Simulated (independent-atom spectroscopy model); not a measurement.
X-ray reflectivity of Sc / BN / Si

Simulated: specular X-ray reflectivity by Parratt recursion with Névot-Croce roughness and Henke factors; no beam divergence or background; θ is the grazing angle of incidence, not 2θ. Photon energy 17479.3 eV; layers from the top.

```
layer  density (g/cm³)  thickness (nm)  roughness of its top (nm)
   Sc             2.59            45.9                       0.65
   BN             1.88            25.6                       0.22
   Si             2.33       substrate                       0.27
```

| θ (°) | log₁₀ R |
| --- | --- |
| 0.06 | -0.01 |
| 0.07 | -0.01 |
| 0.08 | -0.02 |
| 0.09 | -0.03 |
| 0.1 | -0.05 |
| 0.11 | -0.72 |
| 0.12 | -0.93 |
| 0.13 | -1.01 |
| 0.14 | -1.96 |
| 0.15 | -1.25 |
| 0.16 | -1.79 |
| 0.17 | -2.01 |
| 0.18 | -1.97 |
| 0.19 | -2.01 |
| 0.2 | -2.18 |
| 0.21 | -2.84 |
| 0.22 | -2.16 |
| 0.23 | -2.38 |
| 0.24 | -2.95 |
| 0.25 | -2.73 |
| 0.26 | -2.83 |
| 0.27 | -2.65 |
| 0.28 | -2.99 |
| 0.29 | -3.46 |
| 0.3 | -2.81 |
| 0.31 | -3.04 |
| 0.32 | -3.48 |
| 0.33 | -3.39 |
| 0.34 | -3.51 |
| 0.35 | -3.17 |
| 0.36 | -3.37 |
| 0.37 | -4.33 |
| 0.38 | -3.43 |
| 0.39 | -3.47 |
| 0.4 | -3.86 |
| 0.41 | -3.87 |
| 0.42 | -4.22 |
| 0.43 | -3.70 |
| 0.44 | -3.64 |
| 0.45 | -4.52 |

The reflectivity stays below one half from 0.11° on. Away from its ends the grid shows 10 minima deeper than 0.02 in log₁₀ R, and log₁₀ R is -4.5 at 0.45°. Above the critical angle this step would barely resolve the fastest fringes.
